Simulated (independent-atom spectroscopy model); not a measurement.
## X-ray reflectivity of Ag / Si

Simulated: specular X-ray reflectivity by Parratt recursion with Névot-Croce roughness and Henke factors; no beam divergence or background; θ is the grazing angle of incidence, not 2θ. Photon energy 10000 eV; layers from the top.

```csv
layer,density (g/cm³),thickness (nm),roughness of its top (nm)
Ag,9.11,4.67,0.52
Si,2.33,substrate,0.66
```

(θ (°), log₁₀ R): (0.100, -0.02), (0.150, -0.04), (0.200, -0.17), (0.250, -0.34), (0.300, -0.50), (0.350, -0.69), (0.400, -0.88), (0.450, -1.10), (0.500, -1.33), (0.550, -1.59), (0.600, -1.88), (0.650, -2.21), (0.700, -2.59), (0.750, -3.06), (0.800, -3.57), (0.850, -3.76), (0.900, -3.57), (0.950, -3.42), (1.000, -3.34), (1.050, -3.34), (1.100, -3.38), (1.150, -3.46), (1.200, -3.58), (1.250, -3.73), (1.300, -3.92), (1.350, -4.14), (1.400, -4.40), (1.450, -4.68), (1.500, -4.96), (1.550, -5.16), (1.600, -5.21), (1.650, -5.18), (1.700, -5.14), (1.750, -5.14), (1.800, -5.17), (1.850, -5.24), (1.900, -5.33), (1.950, -5.45), (2.000, -5.60), (2.050, -5.77), (2.100, -5.96), (2.150, -6.16), (2.200, -6.35), (2.250, -6.53), (2.300, -6.67), (2.350, -6.77), (2.400, -6.84), (2.450, -6.91), (2.500, -6.98), (2.550, -7.07), (2.600, -7.17), (2.650, -7.29), (2.700, -7.42), (2.750, -7.57), (2.800, -7.73), (2.850, -7.89), (2.900, -8.06), (2.950, -8.22), (3.000, -8.37), (3.050, -8.52)

The reflectivity stays below one half from 0.25° on. Away from its ends the grid shows 2 minima deeper than 0.02 in log₁₀ R, and log₁₀ R is -8.5 at 3.05°.
